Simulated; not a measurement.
A run. Input:

Input:
```yaml
crystal:
  lattice:
    - [0.0, 2.6111876805, 2.6111876805]
    - [2.6111876805, 0.0, 2.6111876805]
    - [2.6111876805, 2.6111876805, 0.0]
  atoms:
    - { symbol: Yb, position: [0.0, 0.0, 0.0] }
kpoints:
  mp_grid: { grid: [14, 14, 14] }
basis: { xc_grid: 2 }
hamiltonian:
  xc: pbe
  pseudopotentials: { paw: { folder: ./paw }, kind: paw }
scf:
  occupations: { method: gaussian, width: 0.1 }
relax:
  f_tol: 0.01
  max_steps: 60
  cell: { stress_tol: 0.004 }
output: { eigenvalues: true }
```

Output (shortened):

```
Pseudopotential: Yb, paw, valence charge 24
Functional definition: PBE
Crystal: 1 atoms, lattice volume = 35.608 Å³
Basis set: ecut = 420 eV, 725 PW (Γ), exchange–correlation on 50×50×50 points (8 copies of the dense FFT grid, shifted against one another)
Bands: 16, of which v1, the nominal top of the filled ones, is band 12 counted from 1 (11 counted from 0)
Symmetry: 48 space group operations
Space group: Fm-3m (ITA 225), of the structure as read, at distance tolerance 3.3e-5 Å
k-points: 104 of 2744
SCF iter   1: F=—  HF=-13795.463760 eV  |F-HF|=—  |Δ(HF+E_count)|=         —  Δρ=5.53e-2  dr2=7.63e-1  ethr=3.10e-3  ⟨swp⟩=5.8  Hψ=9280  notcnv=0
preconditioner: auto → Kerker (q_TF=auto, 2.555 Å⁻¹)
SCF iter   2: F=—  HF=-13795.393006 eV  |F-HF|=—  |Δ(HF+E_count)|=   7.08e-2  Δρ=2.13e-2  dr2=1.20e-1  ethr=3.10e-3  ⟨swp⟩=3.0  Hψ=4016  notcnv=0
SCF iter   3: F=—  HF=-13795.367934 eV  |F-HF|=—  |Δ(HF+E_count)|=   2.51e-2  Δρ=1.72e-2  dr2=8.04e-2  ethr=5.01e-4  ⟨swp⟩=2.3  Hψ=3621  notcnv=0
SCF iter   4: F=—  HF=-13795.363854 eV  |F-HF|=—  |Δ(HF+E_count)|=   4.08e-3  Δρ=5.80e-3  dr2=1.13e-2  ethr=3.35e-4  ⟨swp⟩=1.3  Hψ=1797  notcnv=0
SCF iter   5: F=—  HF=-13795.360319 eV  |F-HF|=—  |Δ(HF+E_count)|=   3.53e-3  Δρ=7.00e-3  dr2=1.28e-2  ethr=4.72e-5  ⟨swp⟩=2.0  Hψ=3104  notcnv=0
SCF iter   6: F=—  HF=-13795.359863 eV  |F-HF|=—  |Δ(HF+E_count)|=   4.57e-4  Δρ=1.51e-3  dr2=9.55e-4  ethr=4.72e-5  ⟨swp⟩=2.0  Hψ=3095  notcnv=0
SCF iter   7: F=—  HF=-13795.360038 eV  |F-HF|=—  |Δ(HF+E_count)|=   1.75e-4  Δρ=1.24e-3  dr2=4.72e-4  ethr=3.98e-6  ⟨swp⟩=1.4  Hψ=1779  notcnv=0
SCF iter   8: F=—  HF=-13795.360004 eV  |F-HF|=—  |Δ(HF+E_count)|=   3.37e-5  Δρ=3.01e-4  dr2=2.61e-5  ethr=1.97e-6  ⟨swp⟩=1.0  Hψ=1667  notcnv=0
SCF iter  11: F=-13795.360007 eV  HF=-13795.360007 eV  |F-HF|=2.87e-10  |Δ(HF+E_count)|=   5.68e-8  Δρ=2.61e-6  dr2=1.65e-9  ethr=4.17e-10  ⟨swp⟩=5.3  Hψ=8428  notcnv=0
SCF 1 converged in 11 iterations: F = -13795.360007 eV  dr2 = 1.65e-9
relax step   1: F+E_penalty+E_count = -13795.36000747 eV  Δ(F+E_penalty+E_count) = +0.000e0 eV  max|allowed force component| = 0.000e0 eV/Å  Δτ_max = 0.0000 Å  P = -0.010 GPa  Ω = 35.608 Å³  (11 SCF iters, dr2 threshold 1.00e-7 eV, accepted)
Crystal: 1 atoms, lattice volume = 35.599 Å³
iter 1 solved again at ethr=5.07e-9 eV; its pass at ethr=3.10e-3 eV (dr2=1.22e-6 eV) is discarded
SCF iter   1: F=—  HF=-13795.360010 eV  |F-HF|=—  |Δ(HF+E_count)|=         —  Δρ=4.40e-5  dr2=4.66e-7  ethr=5.07e-9  ⟨swp⟩=2.4  Hψ=10136  notcnv=0
preconditioner: auto → Kerker (q_TF=auto, 2.555 Å⁻¹)
SCF iter   2: F=—  HF=-13795.360011 eV  |F-HF|=—  |Δ(HF+E_count)|=   1.19e-6  Δρ=1.88e-5  dr2=8.69e-8  ethr=1.94e-9  ⟨swp⟩=1.1  Hψ=1711  notcnv=0
SCF iter   3: F=—  HF=-13795.360011 eV  |F-HF|=—  |Δ(HF+E_count)|=   1.91e-9  Δρ=2.62e-6  dr2=2.40e-9  ethr=3.62e-10  ⟨swp⟩=2.0  Hψ=2731  notcnv=0
SCF iter   4: F=—  HF=-13795.360011 eV  |F-HF|=—  |Δ(HF+E_count)|=   1.13e-9  Δρ=1.22e-6  dr2=6.13e-10  ethr=1.00e-11  ⟨swp⟩=2.0  Hψ=2916  notcnv=0
iter 5 did not close the SCF: its close was put off for the readings that it lacked (scf_convergence_deferred on its scf_iter line)
SCF iter   5: F=-13795.360011 eV  HF=-13795.360011 eV  |F-HF|=9.09e-12  |Δ(HF+E_count)|=  8.19e-11  Δρ=5.45e-7  dr2=9.70e-11  ethr=2.55e-12  ⟨swp⟩=2.8  Hψ=2767  notcnv=0
SCF iter   6: F=-13795.360011 eV  HF=-13795.360011 eV  |F-HF|=1.27e-11  |Δ(HF+E_count)|=  3.64e-12  Δρ=1.64e-7  dr2=1.39e-11  ethr=1.00e-12  ⟨swp⟩=4.2  Hψ=7186  notcnv=0
SCF 2 converged in 6 iterations: F = -13795.360011 eV  dr2 = 1.39e-11
relax step   2: F+E_penalty+E_count = -13795.36001094 eV  Δ(F+E_penalty+E_count) = -3.468e-6 eV  max|allowed force component| = 0.000e0 eV/Å  Δτ_max = 0.0000 Å  P = -0.005 GPa  Ω = 35.599 Å³  energy of the carried Pulay correction = +3.081e-6 eV  (6 SCF …
Crystal: 1 atoms, lattice volume = 35.590 Å³
iter 1 solved again at ethr=6.58e-9 eV; its pass at ethr=3.10e-3 eV (dr2=1.58e-6 eV) is discarded
SCF iter   1: F=—  HF=-13795.360013 eV  |F-HF|=—  |Δ(HF+E_count)|=         —  Δρ=5.04e-5  dr2=6.11e-7  ethr=6.58e-9  ⟨swp⟩=2.4  Hψ=10149  notcnv=0
preconditioner: auto → Kerker (q_TF=auto, 2.555 Å⁻¹)
SCF iter   2: F=—  HF=-13795.360015 eV  |F-HF|=—  |Δ(HF+E_count)|=   1.18e-6  Δρ=2.17e-5  dr2=1.16e-7  ethr=2.55e-9  ⟨swp⟩=1.1  Hψ=1705  notcnv=0
SCF iter   3: F=—  HF=-13795.360015 eV  |F-HF|=—  |Δ(HF+E_count)|=   3.62e-9  Δρ=3.10e-6  dr2=3.54e-9  ethr=4.85e-10  ⟨swp⟩=2.0  Hψ=2671  notcnv=0
SCF iter   4: F=—  HF=-13795.360015 eV  |F-HF|=—  |Δ(HF+E_count)|=   1.77e-9  Δρ=1.39e-6  dr2=8.57e-10  ethr=1.48e-11  ⟨swp⟩=2.0  Hψ=2921  notcnv=0
iter 5 did not close the SCF: its close was put off for the readings that it lacked (scf_convergence_deferred on its scf_iter line)
SCF iter   5: F=-13795.360015 eV  HF=-13795.360015 eV  |F-HF|=3.64e-12  |Δ(HF+E_count)|=  1.31e-10  Δρ=4.92e-7  dr2=6.35e-11  ethr=3.57e-12  ⟨swp⟩=2.9  Hψ=2630  notcnv=0
SCF iter   6: F=-13795.360015 eV  HF=-13795.360015 eV  |F-HF|=1.82e-12  |Δ(HF+E_count)|=    0.00e0  Δρ=1.24e-7  dr2=9.75e-12  ethr=1.00e-12  ⟨swp⟩=4.8  Hψ=7547  notcnv=0
SCF 3 converged in 6 iterations: F = -13795.360015 eV  dr2 = 9.75e-12
relax step   3: F+E_penalty+E_count = -13795.36001460 eV  Δ(F+E_penalty+E_count) = -3.658e-6 eV  max|allowed force component| = 0.000e0 eV/Å  Δτ_max = 0.0000 Å  P = +0.000 GPa  Ω = 35.590 Å³  energy of the carried Pulay correction = +6.587e-6 eV  (6 SCF …
Crystal: 1 atoms, lattice volume = 35.590 Å³
iter 1 solved again at ethr=1.17e-8 eV; its pass at ethr=3.10e-3 eV (dr2=2.80e-6 eV) is discarded
SCF iter   1: F=—  HF=-13795.360003 eV  |F-HF|=—  |Δ(HF+E_count)|=         —  Δρ=9.66e-7  dr2=6.62e-11  ethr=1.17e-8  ⟨swp⟩=6.0  Hψ=17236  notcnv=0
preconditioner: auto → Kerker (q_TF=auto, 2.555 Å⁻¹)
SCF iter   2: F=—  HF=-13795.360005 eV  |F-HF|=—  |Δ(HF+E_count)|=   2.17e-6  Δρ=9.44e-7  dr2=1.49e-10  ethr=2.76e-13 (applied; sched 1.00e-12)  ⟨swp⟩=4.8  Hψ=5684  notcnv=0
SCF iter   3: F=—  HF=-13795.360005 eV  |F-HF|=—  |Δ(HF+E_count)|=  3.64e-12  Δρ=2.60e-7  dr2=3.15e-11  ethr=6.21e-13 (applied; sched 1.00e-12)  ⟨swp⟩=2.4  Hψ=2262  notcnv=0
SCF iter   4: F=—  HF=-13795.360005 eV  |F-HF|=—  |Δ(HF+E_count)|=  3.64e-12  Δρ=8.08e-8  dr2=3.85e-12  ethr=1.31e-13 (applied; sched 1.00e-12)  ⟨swp⟩=2.0  Hψ=2634  notcnv=0
SCF iter   5: F=—  HF=-13795.360005 eV  |F-HF|=—  |Δ(HF+E_count)|=  3.64e-12  Δρ=5.71e-8  dr2=3.14e-13  ethr=1.60e-14 (applied; sched 1.00e-12)  ⟨swp⟩=2.6  Hψ=2935  notcnv=0
iter 6 did not close the SCF: its close was put off for the readings that it lacked (scf_convergence_deferred on its scf_iter line)
SCF iter   6: F=-13795.360005 eV  HF=-13795.360005 eV  |F-HF|=0.00e0  |Δ(HF+E_count)|=  3.64e-12  Δρ=1.12e-8  dr2=8.27e-14  ethr=1.31e-15 (applied; sched 1.00e-12)  ⟨swp⟩=2.2  Hψ=2950  notcnv=0
iter 7 did not close the SCF: its close was put off for the readings that it lacked (scf_convergence_deferred on its scf_iter line)
SCF iter   7: F=-13795.360005 eV  HF=-13795.360005 eV  |F-HF|=0.00e0  |Δ(HF+E_count)|=    0.00e0  Δρ=2.91e-9  dr2=1.98e-15  ethr=4.17e-16 (applied; sched 1.00e-12)  ⟨swp⟩=2.2  Hψ=2849  notcnv=0
iter 8 did not close the SCF: its close was put off for the readings that it lacked (scf_convergence_deferred on its scf_iter line)
SCF iter   8: F=-13795.360005 eV  HF=-13795.360005 eV  |F-HF|=3.64e-12  |Δ(HF+E_count)|=  1.82e-12  Δρ=6.46e-10  dr2=1.00e-16  ethr=4.17e-16 (applied; sched 1.00e-12)  ⟨swp⟩=1.0  Hψ=1664  notcnv=0
iter 9 did not close the SCF: its close was put off for the readings that it lacked (scf_convergence_deferred on its scf_iter line)
SCF iter   9: F=-13795.360005 eV  HF=-13795.360005 eV  |F-HF|=0.00e0  |Δ(HF+E_count)|=  1.82e-12  Δρ=1.56e-10  dr2=2.75e-18  ethr=4.17e-16 (applied; sched 1.00e-12)  ⟨swp⟩=1.0  Hψ=1664  notcnv=0
SCF iter  10: F=-13795.360005 eV  HF=-13795.360005 eV  |F-HF|=3.64e-12  |Δ(HF+E_count)|=  3.64e-12  Δρ=1.72e-11  dr2=0.0  ethr=1.00e-12  ⟨swp⟩=2.2  Hψ=4482  notcnv=0
SCF 4 converged in 10 iterations: F = -13795.360005 eV  dr2 = 0.0
relax step   4: F+E_penalty+E_count = -13795.36000548 eV  Δ(F+E_penalty+E_count) = +9.119e-6 eV  max|allowed force component| = 0.000e0 eV/Å  Δτ_max = 0.0000 Å  P =  0.000 GPa  Ω = 35.590 Å³  stress off target by 1.16e-4 GPa  SCF on the basis re-selected at …
basis re-selected at this cell: Δ(F+E_penalty+E_count) = +9.119e-6 eV, ΔP =  0.000 GPa vs the last step
SCF converged after 10 iterations
Stability not checked: this state was not tested for a lower state beside it, because too few of the mixer's solves of this state at the end of the SCF gave a …
Free energy (F): -13795.360005 eV
Harris-Foulkes:  -13795.360005 eV  (|F-HF|=3.64e-12)
Internal energy: -13795.355393 eV  (E = F + TS)
E sigma→0 (E₀):  -13795.357699 eV
Entropy (-TS):   -0.004613 eV (-4.613 meV/atom)
Fermi energy:    10.603689 eV
--- Per-component energies (eV) ---
  E_band       = -1.938306
  E_kinetic    = 341.859558
  E_local      = -6655.907261  (includes V_loc(G=0)·N_el)
  E_nonlocal   = 957.468608
  E_hartree    = 2886.345665
  E_xc         = -159.811437
  E_vxc        = -185.688443  (∫ρ·V_xc dr)
  E_paw        = -7523.859000  (= ΣΔE_a)
  E_vpaw       = -232.362110  (= ΣTr[D̂ρ^β])
  E_aug_tail   = 0.000013  (compensation charges beyond the density's cutoff)
  E_ewald      = -3641.451537
  E_smearing   = -0.004613  (= −TS)
  E_closure    =  0.000000  (closes the sum)
  Σ components = -13795.360005   (vs F -13795.360005, Δ=0.00e0)
  [band-id]    e_kinetic+e_local+e_nonlocal+2·e_hartree+e_vxc+e_vpaw+e_augmentation_tail = -1.938306   (vs E_band -1.938306, Δ=-2.13e-9)
--- Forces (eV/Å), atoms counted from 1 ---
  atom   1  Yb     0.00000000     0.00000000     0.00000000
  max |Σ_I F_I| component: 0.0 eV/Å
--- Stress (GPa, compression-positive) ---
       -0.000116       0.000000       0.000000
        0.000000      -0.000116       0.000000
        0.000000       0.000000      -0.000116
  P = ⅓ Tr σ = -0.0001 GPa (-0.001 kbar)
--- Band table (eV; the first three rows and the last of 104) ---
  k-point 0: bands = ["-41.0504", "-13.2402", "-13.2402", "-13.2402", "5.3875", "10.1010", "10.1986", "10.1986", "10.1986", "10.2950", "10.2950", "10.2950", "13.4679", "13.4679", "13.4679", "15.6239"]
  k-point 1: bands = ["-41.0495", "-13.2584", "-13.2426", "-13.2426", "5.5076", "10.1022", "10.1964", "10.2015", "10.2015", "10.2881", "10.2881", "10.2952", "13.3036", "13.5306", "13.5306", "15.5463"]
  k-point 2: bands = ["-41.0471", "-13.3091", "-13.2493", "-13.2493", "5.8578", "10.1061", "10.1902", "10.2096", "10.2096", "10.2705", "10.2705", "10.2957", "12.8940", "13.6722", "13.6722", "15.4046"]
  k-point 103: bands = ["-41.0273", "-13.4942", "-13.4488", "-13.3722", "10.0794", "10.1620", "10.1951", "10.1960", "10.2146", "10.2266", "10.2561", "10.5317", "11.2184", "11.5733", "13.6140", "17.6815"]
--- Relaxed structure (3 steps of the walk, 3 accepted, 1 SCFs on fresh bases) ---
  F+E_penalty+E_count = -13795.36000548 eV   max|allowed force component| = 0.000e0 eV/Å   (the final SCF, on the basis selected at the relaxed cell)
  cell:  # Å, volume = 35.5900 Å³
    - [0.0, 2.6107544856575875, 2.6107544856575875]
    - [2.6107544856575875, 0.0, 2.6107544856575875]
    - [2.6107544856575875, 2.6107544856575875, 0.0]
  atoms:
    - { symbol: Yb, position: [0.0, 0.0, 0.0] }
```

Cost: very roughly 14 core-seconds on shared cores.

The cell was relaxed with PBE under the symmetry of its start. The run is not spin-polarised. The 4f shell is in the valence. No Hubbard U is applied. Scalar-relativistic: spin–orbit coupling is off unless named, which matters more the heavier the elements.

Potentials: the earlier of the program's two PAW sets.

The program is a plane-wave DFT code.
